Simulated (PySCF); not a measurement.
# What different calculations give for HBrMg (SMILES [MgH][Br])

```csv
quantity,value,level,conditions
dipole moment,1.56 D,"B3LYP/def2-TZVPD, PySCF",[1]
dipole moment,1.63 D,"HF/def2-TZVPD, PySCF",[1]
highest occupied level,-7.91 eV,"B3LYP/def2-TZVPD, PySCF",[1]
highest occupied level,-11.04 eV,"HF/def2-TZVPD, PySCF",[1]
mean static polarisability,51.8 bohr³,"B3LYP/def2-TZVPD, PySCF",[1]
mean static polarisability,46.2 bohr³,"HF/def2-TZVPD, PySCF",[1]
orbital gap,6.54 eV,"B3LYP/def2-TZVPD, PySCF",[1]
orbital gap,11.94 eV,"HF/def2-TZVPD, PySCF",[1]
```

[1] gas phase, geometry B3LYP-D3(BJ)/def2-TZVP.

Read each number with its level of theory.
